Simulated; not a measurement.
NiPt:
```yaml
crystal:
  lattice:
    - [1.35128, 0.78016, 4.23303]
    - [-1.35128, 0.78016, 4.23303]
    - [0.00000, -1.56033, 4.23303]
  atoms:
    - { symbol: Ni, position: [0.00000, 0.00000, 0.00000] }
    - { symbol: Pt, position: [0.50000, 0.50000, 0.50000] }
```
The run is spin-polarised; directions of the spins, atom by atom: ↓ ↓ (about 0.98 μB on Ni and 0.27 μB on Pt).

Relaxed with r²SCAN.

Task: Which orbitals make up the states near the Fermi level in DFT-r²SCAN with PAW potentials?

Result: Within 0.5 eV of the Fermi level: Ni 3d 53 %, Pt 5d 36 %. Projections are on Löwdin-orthogonalised atomic valence shells; empty p or d shells of many metals are not among them.

Task: Tabulate the density of states.

Result: States/eV per cell of 2 atoms, in 0.25 eV bins, energy from the Fermi level.

| E (eV) | total | Ni 3d | Pt 5d | Ni 4s |
|---|---|---|---|---|
| -7.85 | 0.27 | 0.01 | 0.03 | 0.07 |
| -7.60 | 0.32 | 0.01 | 0.05 | 0.07 |
| -7.35 | 0.67 | 0.04 | 0.30 | 0.09 |
| -7.10 | 1.23 | 0.06 | 0.76 | 0.10 |
| -6.85 | 1.07 | 0.05 | 0.67 | 0.08 |
| -6.60 | 1.08 | 0.08 | 0.68 | 0.16 |
| -6.35 | 1.78 | 0.18 | 1.16 | 0.31 |
| -6.10 | 2.46 | 0.22 | 1.68 | 0.44 |
| -5.85 | 2.30 | 0.21 | 1.77 | 0.21 |
| -5.60 | 2.07 | 0.23 | 1.65 | 0.11 |
| -5.35 | 2.02 | 0.49 | 1.36 | 0.05 |
| -5.10 | 1.90 | 0.49 | 1.21 | 0.05 |
| -4.85 | 2.02 | 0.46 | 1.33 | 0.05 |
| -4.60 | 2.62 | 0.57 | 1.77 | 0.05 |
| -4.35 | 2.65 | 0.59 | 1.81 | 0.04 |
| -4.10 | 3.00 | 0.73 | 2.02 | 0.04 |
| -3.85 | 2.66 | 0.97 | 1.50 | 0.05 |
| -3.60 | 3.29 | 1.62 | 1.45 | 0.07 |
| -3.35 | 2.86 | 1.52 | 1.12 | 0.08 |
| -3.10 | 2.59 | 1.29 | 1.11 | 0.06 |
| -2.85 | 3.28 | 1.95 | 1.14 | 0.07 |
| -2.60 | 3.59 | 2.18 | 1.21 | 0.08 |
| -2.35 | 3.51 | 2.23 | 1.08 | 0.08 |
| -2.10 | 4.66 | 3.10 | 1.36 | 0.06 |
| -1.85 | 3.74 | 2.63 | 0.93 | 0.06 |
| -1.60 | 4.10 | 2.89 | 1.01 | 0.07 |
| -1.35 | 4.78 | 3.14 | 1.41 | 0.07 |
| -1.10 | 4.59 | 2.93 | 1.44 | 0.07 |
| -0.85 | 2.88 | 1.66 | 1.04 | 0.05 |
| -0.60 | 2.18 | 1.30 | 0.73 | 0.05 |
| -0.35 | 1.44 | 0.70 | 0.59 | 0.06 |
| -0.10 | 1.09 | 0.47 | 0.49 | 0.06 |
| 0.15 | 1.38 | 0.73 | 0.48 | 0.07 |
| 0.40 | 1.76 | 1.04 | 0.52 | 0.08 |
| 0.65 | 2.17 | 1.30 | 0.65 | 0.09 |
| 0.90 | 0.96 | 0.39 | 0.33 | 0.10 |
| 1.15 | 0.68 | 0.17 | 0.23 | 0.12 |
| 1.40 | 0.63 | 0.13 | 0.19 | 0.12 |
| 1.65 | 0.61 | 0.11 | 0.16 | 0.13 |
| 1.90 | 0.58 | 0.10 | 0.14 | 0.12 |
| 2.15 | 0.56 | 0.08 | 0.12 | 0.12 |
| 2.40 | 0.54 | 0.07 | 0.10 | 0.11 |
| 2.65 | 0.52 | 0.06 | 0.09 | 0.10 |
| 2.90 | 0.50 | 0.06 | 0.07 | 0.09 |
| 3.15 | 0.48 | 0.05 | 0.06 | 0.08 |
| 3.40 | 0.48 | 0.04 | 0.06 | 0.07 |
| 3.65 | 0.50 | 0.04 | 0.06 | 0.06 |
| 3.90 | 0.47 | 0.03 | 0.05 | 0.06 |
| 4.15 | 0.41 | 0.03 | 0.04 | 0.06 |
| 4.40 | 0.38 | 0.02 | 0.03 | 0.06 |
| 4.65 | 0.40 | 0.02 | 0.03 | 0.06 |

Space group R-3m. The workflow started from a Materials Project entry (that database holds measured and hypothetical structures alike); the Crystallography Open Database copy checked does not list it. With Ni and Pt taken as one species the cell is close to the higher symmetry Fm-3m, though strained along the threefold axis, so it may be an ordered model of a mixed-site phase. Whether it is the stable phase at ambient conditions was not checked. The cell was relaxed with r²SCAN under the symmetry of its start; whether a distortion lowers the energy is not shown. Spin order of the final state: ferromagnetic, chosen from 5 collinear starts compared on coarse meshes (ties went to the first, and starts can fall back to one state), not a proven ground state. Other orbital occupations within this spin state were not tried. Spin–orbit coupling is left out wherever it is not named.

Potentials: the later of the program's two PAW sets.
